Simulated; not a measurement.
HfS3:
```
HfS3
1.0
    5.14200     0.00000     0.00000
    0.00000     3.60939     0.00000
   -1.19534     0.00000     9.14647
Hf S
2 6
Direct
  0.28501   0.75000   0.65082
  0.71499   0.25000   0.34918
  0.87711   0.75000   0.17913
  0.12289   0.25000   0.82087
  0.23796   0.25000   0.44833
  0.76204   0.75000   0.55167
  0.52690   0.25000   0.82064
  0.47310   0.75000   0.17936
```

Relaxed with r²SCAN. Special points in fractions of this cell's reciprocal vectors: Γ (0.000, 0.000, 0.000); Z (0.000, 0.500, 0.000); D (0.000, 0.500, 0.500); B (0.000, 0.000, 0.500); A (-0.500, 0.000, 0.500); E (-0.500, 0.500, 0.500); C2 (-0.500, 0.500, 0.000); Y2 (-0.500, 0.000, 0.000).

### Question
List the band energies nearest the valence-band maximum at these points for the unnamed program at the r²SCAN level (PAW).

### Answer
In eV from the valence-band maximum; about four levels below and three above (degenerate sets whole), none deeper than 8.9 eV; points with the same levels are listed once.

| k | below | above |
|---|---|---|
| Γ | -0.38 -0.26 -0.16 0.00 | 1.55 2.19 4.09 |
| Z | -1.88 -1.88 -0.77 -0.77 | 4.04 4.04 4.46 4.46 |
| D | -1.91 -1.91 -0.77 -0.77 | 4.06 4.06 4.48 4.48 |
| B | -0.33 -0.27 -0.20 -0.03 | 1.48 2.28 4.07 |
| A | -0.98 -0.52 -0.25 -0.22 | 1.80 1.98 2.22 |
| E | -1.58 -1.58 -1.06 -1.06 | 2.16 2.16 3.98 3.98 |
| C2 | -1.64 -1.64 -0.97 -0.97 | 2.15 2.15 3.92 3.92 |
| Y2 | -0.60 -0.22 -0.21 -0.17 | 1.80 1.99 2.20 |

Space group P2_1/m. The workflow started from a Materials Project entry (that database holds measured and hypothetical structures alike); the Crystallography Open Database copy checked does not list it. Its standing as an ambient phase is unchecked. Symmetry was held in the r²SCAN relaxation; whether a distortion lowers the energy is not shown. The run is not spin-polarised. A crystal of weakly bound layers computed without a dispersion correction: the cell and the soft elastic constants depend strongly on that. Spin–orbit coupling is left out wherever it is not named.

Potentials: the earlier of the program's two PAW sets.
